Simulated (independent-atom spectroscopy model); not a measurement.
# X-ray reflectivity of Rh / GaN

Calculated: specular X-ray reflectivity by Parratt recursion with Névot-Croce roughness and Henke factors; no beam divergence or background; θ is the grazing angle of incidence, not 2θ. Photon energy 10000 eV; layers from the top.

```tsv
layer	density (g/cm³)	thickness (nm)	roughness of its top (nm)
Rh	12.3	4.56	0.69
GaN	6.15	substrate	0.28
```

| θ (°) | log₁₀ R |
| --- | --- |
| 0.1 | -0.01 |
| 0.15 | -0.02 |
| 0.2 | -0.03 |
| 0.25 | -0.06 |
| 0.3 | -0.28 |
| 0.35 | -0.46 |
| 0.4 | -0.64 |
| 0.45 | -0.84 |
| 0.5 | -1.06 |
| 0.55 | -1.29 |
| 0.6 | -1.55 |
| 0.65 | -1.85 |
| 0.7 | -2.19 |
| 0.75 | -2.61 |
| 0.8 | -3.17 |
| 0.85 | -4.04 |
| 0.9 | -4.17 |
| 0.95 | -3.61 |
| 1 | -3.37 |
| 1.05 | -3.26 |
| 1.1 | -3.24 |
| 1.15 | -3.27 |
| 1.2 | -3.34 |
| 1.25 | -3.45 |
| 1.3 | -3.60 |
| 1.35 | -3.78 |
| 1.4 | -4.00 |
| 1.45 | -4.26 |
| 1.5 | -4.55 |
| 1.55 | -4.81 |
| 1.6 | -4.95 |
| 1.65 | -4.93 |
| 1.7 | -4.84 |
| 1.75 | -4.78 |
| 1.8 | -4.75 |
| 1.85 | -4.75 |
| 1.9 | -4.78 |
| 1.95 | -4.84 |
| 2 | -4.91 |
| 2.05 | -5.00 |
| 2.1 | -5.11 |
| 2.15 | -5.21 |
| 2.2 | -5.31 |
| 2.25 | -5.41 |
| 2.3 | -5.49 |
| 2.35 | -5.55 |
| 2.4 | -5.60 |
| 2.45 | -5.65 |
| 2.5 | -5.70 |
| 2.55 | -5.74 |
| 2.6 | -5.80 |
| 2.65 | -5.85 |
| 2.7 | -5.91 |
| 2.75 | -5.97 |
| 2.8 | -6.03 |
| 2.85 | -6.10 |
| 2.9 | -6.17 |
| 2.95 | -6.23 |
| 3 | -6.29 |
| 3.05 | -6.36 |

The reflectivity stays below one half from 0.35° on. Away from its ends the grid shows 2 minima deeper than 0.02 in log₁₀ R, and log₁₀ R is -6.4 at 3.05°.
